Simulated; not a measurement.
NbN₃ (ReO3 type), relaxed and computed with several functionals (plane waves, PAW).

| functional | a (Å) | ΔH_f (eV/atom) | B₀ by P(V) fit (GPa) | spin order, net moment (μB/atom) |
|---|---|---|---|---|
| r²SCAN | 4.110 | 1.07 | 120 | ferrimagnetic; net 1.00 |
| PBEsol | ___ | ___ | ___ | ___ |
| PBE | 4.110 | 1.20 | 123 | ferrimagnetic; net 0.73 |

Task: Complete the blanks.

Result: 
- PBEsol, a (Å): 4.071
- PBEsol, ΔH_f (eV/atom): 1.18
- PBEsol, B₀ by P(V) fit (GPa): 129
- PBEsol, spin order, net moment (μB/atom): ferrimagnetic; net 0.70

Spin orders computed, not proven ground states: NbN3, ReO3 type with r²SCAN ferrimagnetic; NbN3, ReO3 type with PBEsol ferrimagnetic; NbN3, ReO3 type with PBE ferrimagnetic. Typed or built starts, not in the databases checked: NbN3, ReO3 type. All cells were relaxed under the symmetry of their starts (and spin orders); stability against distortions was not tested throughout. Spin–orbit coupling is left out wherever it is not named.

Potentials: the later of the program's two PAW sets.

The program is a plane-wave DFT code.

Formation energies count from the lowest solids of the elements computed at the same level, not from gases.
